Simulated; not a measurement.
Relaxed-ion elastic tensor of SiOs (CsCl type, Pm-3m) in GPa (Voigt order), plane-wave PAW r²SCAN; density 14.32 g/cm³, 12.66 Å³ per atom.

```csv
,1,2,3,4,5,6
1,627,163,163,0.0,0.0,0.0
2,163,627,163,0.0,0.0,0.0
3,163,163,627,0.0,0.0,0.0
4,0.0,0.0,0.0,103,0.0,0.0
5,0.0,0.0,0.0,0.0,103,0.0
6,0.0,0.0,0.0,0.0,0.0,103
```

### Question
Is the crystal mechanically stable?

### Answer
Yes: the smallest eigenvalue of C is 103 GPa.

### Question
Work out the Voigt, Reuss and Hill averages.

### Answer
K_V = 317, K_R = 317, K_H = 317; G_V = 155, G_R = 132, G_H = 143 GPa.

### Question
Give Young's modulus, Poisson's ratio, Pugh's ratio and the universal anisotropy index.

### Answer
E = 9KG/(3K + G) = 374 GPa; ν = 0.30; K/G = 2.21 (ductile by the Pugh limit of 1.75); A_U = 5G_V/G_R + K_V/K_R − 6 = 0.84.

### Question
Estimate the sound speeds and the Debye temperature.

### Answer
v_l = √((K + 4G/3)/ρ) = 5960 m/s, v_t = √(G/ρ) = 3160 m/s, mean 3540 m/s; Θ = (h/k)(3n/4πV)^(1/3) v_m = 452 K.

### Question
Give the Zener ratio and Young's modulus along [100], [110] and [111].

### Answer
A = 2C44/(C11 − C12) = 0.44; 1/E = S11 − 2(S11 − S12 − S44/2)Γ with Γ = 0, 1/4, 1/3 gives 560, 318, 278 GPa.

The workflow started from a Materials Project entry (that database holds measured and hypothetical structures alike); the Crystallography Open Database copy checked does not list it. COD files the formula under space group No. 198, so this cell is another polymorph or a model. Whether it is the stable phase at ambient conditions was not checked. The cell was relaxed with r²SCAN under the symmetry of its start; of distortions, only those at the zone centre were tested. No spin polarisation was allowed. As this level gives no gap, shear constants depend on the k-mesh and smearing (Fermi–Dirac, 0.1 eV here). Spin–orbit coupling is left out wherever it is not named.

Potentials: the earlier of the program's two PAW sets.
